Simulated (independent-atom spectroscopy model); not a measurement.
**Electron-excited X-ray lines of ThNi₂B₂C**

Material: ThNi₂B₂C, density 9.202 g/cm³ (from a DFT-relaxed cell). Calculated thin-foil intensities (RBEB ionisation, xraylib yields and rates) for an ideal detector. Only a fixed set of main lines is modelled (Kα, Kβ; from Sc Lℓ, Lη, Lα, Lβ1-4,6,15, Lγ1-3; from Gd Mα and Mβ, which are rough), and Siegbahn partners within 80 eV are merged at their weighted mean. Lines under 0.5 % are left out.

Input settings:

```yaml
task: "edx"
elements: ["Th", "Ni", "B", "C"]
counts: [1, 2, 2, 1]
density: 9.202   # g/cm^3
beam_energy: 200.0   # keV
range_end: 20   # keV
```

Conditions: 200 keV beam, spectrum up to 20 keV.

Peaks as energy (keV) (assignment, relative intensity): 0.183 (B Kα1,2, 30.8), 0.277 (C Kα1,2, 20.0), 0.743 (Ni Lℓ, 6.9), 0.760 (Ni Lη, 1.8), 0.851 (Ni Lα1,2, 93.4), 0.868 (Ni Lβ1, 25.7), 0.940 (Ni Lβ3,4, 5.0), 2.996 (Th Mα1,2, 93.8), 3.147 (Th Mβ, 54.8), 7.472 (Ni Kα1,2, 100.0), 8.265 (Ni Kβ1,3, 13.6), 11.118 (Th Lℓ, 2.7), 12.809 (Th Lα2, 4.6), 12.968 (Th Lα1, 40.6), 14.970 (Th Lβ6, 0.69), 15.619 (Th Lβ2,15, 9.3), 15.641 (Th Lβ4, 2.0), 16.202 (Th Lβ1, 14.5), 16.426 (Th Lβ3, 1.8), 18.980 (Th Lγ1, 3.2), 19.304 (Th Lγ2, 0.53), 19.505 (Th Lγ3, 0.55).
